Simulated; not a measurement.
The relaxed structure here is a generated cell of P: the first start was made by a random draw of sites in a space group, and the end was not matched to a known phase here, so it may be hypothetical. Known forms of P include space group No. 64.

The end point of a relaxation of P. Method: r2SCAN (plane waves to 500 eV, PAW, scalar-relativistic).

```cif
data_P4
_chemical_formula_sum 'P4'
_space_group_name_H-M_alt 'P 1'
_space_group_IT_number 1
_cell_length_a 3.05159
_cell_length_b 3.05159
_cell_length_c 9.12988
_cell_angle_alpha 90.000
_cell_angle_beta 90.000
_cell_angle_gamma 90.000
loop_
_space_group_symop_operation_xyz
  'x, y, z'
loop_
_atom_site_label
_atom_site_type_symbol
_atom_site_fract_x
_atom_site_fract_y
_atom_site_fract_z
_atom_site_occupancy
P1 P 0.50000 0.50000 0.50000 1
P2 P 0.00000 0.00000 0.11573 1
P3 P 0.00000 0.00000 0.88427 1
P4 P 0.00000 0.00000 0.50000 1
```

Problem. Find the space group and the Wyckoff positions (tolerance 0.01 Å).

Solution. Space group P4/mmm (No. 123); a = b = 3.0516 Å, c = 9.1299 Å, α = β = γ = 90.00°

| atom | site | symmetry | x | y | z |
|---|---|---|---|---|---|
| P | 1d | 4/mmm | 0.5000 | 0.5000 | 0.5000 |
| P | 2g | 4mm | 0.0000 | 0.0000 | 0.1157 |
| P | 1b | 4/mmm | 0.0000 | 0.0000 | 0.5000 |

Problem. Give the shortest distances between elements (the closest pairs, up to four, under 3.6 Å).

Solution. P–P 2.11 Å.

The volume per atom is 21.25 Å³ and the band gap is zero (metallic). The density of states at the Fermi level comes out as about 0.57 states/eV/atom (0.05 eV Fermi–Dirac broadening, 15×15×5 k-mesh).

The run was done without spin polarisation, so magnetism was not tested.

The run could not lose the symmetry of its start, so the end can be a saddle point.
